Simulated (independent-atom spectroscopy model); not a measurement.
## Microprobe k-ratios of GdGa₃Cu

Material: GdGa₃Cu, density 7.991 g/cm³ (from a cell in the Crystallography Open Database). k-ratios are calculated against notional pure-element standards by Monte Carlo with 8000 tracks; absorption is included, secondary fluorescence is not, and H to Be give no line.

Beam 25 keV at normal incidence, take-off angle 40°.

```
 line  mass share (%)  k-ratio  k / mass fraction  escaping fraction  mean depth (nm)
Gd Lα            36.6    0.347               0.95               0.91              450
Ga Kα            48.6    0.473               0.97               0.92              410
Cu Kα            14.8    0.148               1.00               0.91              430
```

Run: 4.6 s of CPU time on 1 thread of Intel(R) Xeon(R) Processor @ 2.60GHz (shared host), peak memory 0.87 GiB. The time includes the standards where they had not yet been cached.
